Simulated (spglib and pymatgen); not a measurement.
An unreduced description of a crystal follows.

```cif
data_P4Ru4
_chemical_formula_sum 'P4 Ru4'
_space_group_name_H-M_alt 'P 1'
_space_group_IT_number 1
_cell_length_a 3.18493
_cell_length_b 8.85181
_cell_length_c 6.90913
_cell_angle_alpha 116.667
_cell_angle_beta 62.550
_cell_angle_gamma 68.912
loop_
_space_group_symop_operation_xyz
  'x, y, z'
loop_
_atom_site_label
_atom_site_type_symbol
_atom_site_fract_x
_atom_site_fract_y
_atom_site_fract_z
_atom_site_occupancy
P1 P 0.43724 0.54067 0.22065 1
P2 P 0.06896 0.04067 0.08893 1
P3 P 0.19608 0.66125 0.84123 1
P4 P 0.82780 0.16125 0.70951 1
Ru1 Ru 0.20328 0.33702 0.65826 1
Ru2 Ru 0.11752 0.83702 0.24402 1
Ru3 Ru 0.06176 0.36490 0.27190 1
Ru4 Ru 0.14752 0.86490 0.68614 1
```

Question: What is the symmetry of this crystal? Give space group, standard cell and sites.

Answer: Orthorhombic, point group mmm, Pearson symbol oP8; the primitive cell holds 8 atoms. Sites, in one of the equivalent choices of origin:

Space group Pnma (No. 62); a = 5.5334 Å, b = 3.1849 Å, c = 6.1313 Å, α = β = γ = 90.00°

```tsv
atom	site	symmetry	x	y	z
P	4c	.m.	0.1897	0.2500	0.4341
Ru	4c	.m.	0.0139	0.7500	0.2071
```

Structure: Materials Project mp-12636, relaxed with DFT. By spglib and pymatgen, symprec 0.01 Å.
